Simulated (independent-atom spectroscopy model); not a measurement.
## InGa₂Ag₃Se₆: X-ray fluorescence

Material: InGa₂Ag₃Se₆, density 5.408 g/cm³ (from a DFT-relaxed cell). Calculated with the Sherman equation for a thick sample under monochromatic light: primary fluorescence only, ideal detector. Only a fixed set of main lines is modelled (Kα, Kβ; from Sc Lℓ, Lη, Lα, Lβ1-4,6,15, Lγ1-3; from Gd Mα and Mβ, which are rough), and Siegbahn partners within 80 eV are merged at their weighted mean. Lines under 1 keV or 0.3 % are left out.

Input settings:

```yaml
task: "xrf"
elements: ["In", "Ga", "Ag", "Se"]
counts: [1, 2, 3, 6]
density: 5.408   # g/cm^3
photon_energy: 17.479   # keV
incidence_angle: 90   # deg
take_off_angle: 30   # deg
```

Conditions: 17.479 keV photons, incidence 90°, take-off 30° from the surface.

| energy (keV) | assignment | relative intensity | depth (μm) |
| --- | --- | --- | --- |
| 9.243 | Ga Kα1,2 | 18.2 | 7.8 |
| 10.263 | Ga Kβ1,3 | 3.2 | 9.7 |
| 11.208 | Se Kα1,2 | 100.0 | 9.1 |
| 12.494 | Se Kβ1,3 | 18.5 | 11 |
| 12.652 | Se Kβ2 | 1.0 | 12 |

The depth is the 1/e sampling depth of each line in this geometry.

No peak is listed for In, Ag: its lines are not excited, lie outside the range or fall under the cut.
